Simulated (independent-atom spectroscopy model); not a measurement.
**Ion backscattering of Al₄SiPd**

Material: Al₄SiPd, density 3.741 g/cm³ (from a DFT-relaxed cell). Calculated for a thin film: kinematic factor at the mean atomic weight, Rutherford cross section in the laboratory frame with L'Ecuyer screening, area = atoms × cross section. Energy loss, isotope splitting and nuclear resonances are left out, resolution is ideal, and atoms about as light as the ion give no peak.

Conditions: 1.5 MeV ⁴He ions, scattering angle 170°.

```
energy (keV)  assignment  relative intensity  kinematic factor  cross section (b/sr)
         829          Al                30.9            0.5525                 0.378
         849          Si                 9.0            0.5657                 0.439
        1292          Pd               100.0            0.8612                  4.88
```
